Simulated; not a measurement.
Energy ranking of Cu2As3 structures

Level of theory: DFT PBE, scalar-relativistic, plane waves, PAW. All cells share a 420 eV cutoff and Γ-centred k meshes spaced at most about 0.3 Å⁻¹ (about 0.25 or finer for metals, 2π included). No spin polarisation.

Energies over the elements count from the elements' standard structures at the same level, with no fitted energy shifts.

Temperature and zero-point effects are left out. Only the structures computed here compete, so a lower one can exist. The reference form of As is held partly by dispersion forces, which this level lacks.

Invented guesses and database cells were relaxed alike, and ends that match in structure were merged. ΔE counts from the first row. Coordination counts As atoms around Cu (those within 1.25 times the shortest such distance or 1.15 times the sum of covalent radii; the shortest distance is added where it is long for a bond; a slash parts the counts of unlike sites). The ends were matched against large subsets of the Crystallography Open Database and the Materials Project, so a missing match doesn't prove that a structure is unreported.

```csv
#,reached from,type and space group,atoms,Å³/atom,coordination,ΔE (meV/atom),gap on mesh (eV),in databases
1,a Materials Project cell,"La2O3 (A sesquioxide), P-3m1 (No. 164)",5,17.5,Cu 7,0,0.00,Materials Project
2,"La2O3 type (P321), changed on relaxing",P-62m (No. 189),5,17.3,Cu 6,34,0.00,no match
3,random cell,Pm-3m (No. 221),5,20.6,Cu 6/12 from 3.3 Å,646,0.00,no match
```

The lowest: Space group P-3m1 (No. 164), trigonal, a = 4.021 Å, c = 6.242 Å. Cu is surrounded by 3 As at 2.50 Å and 4 As at 2.67–2.68 Å; As on a site of symmetry -3m is surrounded by 6 Cu at 2.67 Å and 6 As at 3.22 Å; As on a site of symmetry 3m has 3 Cu at 2.50 Å, 1 Cu at 2.68 Å, 3 As at 2.92 Å and 3 As at 3.22 Å. Its energy over the elements is +0.17 eV/atom. It can't be a ground state, since the elements alone are lower. Materials Project cells can be hypothetical, and an observed structure of this formula, if there is one, may be missing.

```yaml
crystal:
  lattice:
    - [4.02090, 0.00000, 0.00000]
    - [-2.01045, 3.48220, 0.00000]
    - [0.00000, 0.00000, 6.24223]
  atoms:
    - { symbol: Cu, position: [0.33333, 0.66667, 0.78826] }
    - { symbol: Cu, position: [0.66667, 0.33333, 0.21174] }
    - { symbol: As, position: [0.00000, 0.00000, 0.00000] }
    - { symbol: As, position: [0.33333, 0.66667, 0.35835] }
    - { symbol: As, position: [0.66667, 0.33333, 0.64165] }
```

The second: Space group P-62m (No. 189), hexagonal, a = 5.212 Å, c = 3.686 Å. Cu has 6 As at 2.61 Å and 3 Cu at 3.01 Å; As is surrounded by 4 Cu at 2.61 Å and 2 As at 2.65 Å. Counting As atoms around Cu, the first has Cu 7 and the second has Cu 6. Cells relaxed within their symmetry can be saddle points. Some structure types and database cells were kept out of the candidates from the start, so a known form may be missing.
